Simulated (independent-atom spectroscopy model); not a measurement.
**X-ray reflectivity of Ni / LiF / Au / TiSi₂ / InP**

Model calculation of the specular X-ray reflectivity by Parratt recursion with Névot-Croce roughness and Henke factors; no beam divergence or background; θ is the grazing angle of incidence, not 2θ. Photon energy 8047.8 eV; layers from the top.

| layer | density (g/cm³) | thickness (nm) | roughness of its top (nm) |
| --- | --- | --- | --- |
| Ni | 7.74 | 16.2 | 0.48 |
| LiF | 2.47 | 4.19 | 0.11 |
| Au | 17.2 | 42.8 | 0.33 |
| TiSi₂ | 3.79 | 8.98 | 0.29 |
| InP | 4.81 | substrate | 0.19 |

(θ (°), log₁₀ R): (0.060, 0.00), (0.070, 0.00), (0.080, 0.00), (0.090, 0.00), (0.100, -0.01), (0.110, -0.01), (0.120, -0.01), (0.130, -0.01), (0.140, -0.01), (0.150, -0.01), (0.160, -0.01), (0.170, -0.01), (0.180, -0.01), (0.190, -0.01), (0.200, -0.01), (0.210, -0.01), (0.220, -0.01), (0.230, -0.01), (0.240, -0.02), (0.250, -0.02), (0.260, -0.02), (0.270, -0.02), (0.280, -0.02), (0.290, -0.02), (0.300, -0.03), (0.310, -0.03), (0.320, -0.03), (0.330, -0.04), (0.340, -0.05), (0.350, -0.06), (0.360, -0.09), (0.370, -0.17), (0.380, -0.55), (0.390, -1.22), (0.400, -0.31), (0.410, -0.17), (0.420, -0.14), (0.430, -0.14), (0.440, -0.16), (0.450, -0.20), (0.460, -0.25), (0.470, -0.33), (0.480, -0.41), (0.490, -0.45), (0.500, -0.44), (0.510, -0.40), (0.520, -0.38), (0.530, -0.39), (0.540, -0.41), (0.550, -0.44), (0.560, -0.50), (0.570, -0.55), (0.580, -0.61), (0.590, -0.71), (0.600, -0.85), (0.610, -0.98), (0.620, -1.09), (0.630, -1.19), (0.640, -1.33), (0.650, -1.48)

The reflectivity stays below one half from 0.47° on. Away from its ends the grid shows 2 minima deeper than 0.02 in log₁₀ R, and log₁₀ R is -1.5 at 0.65°.
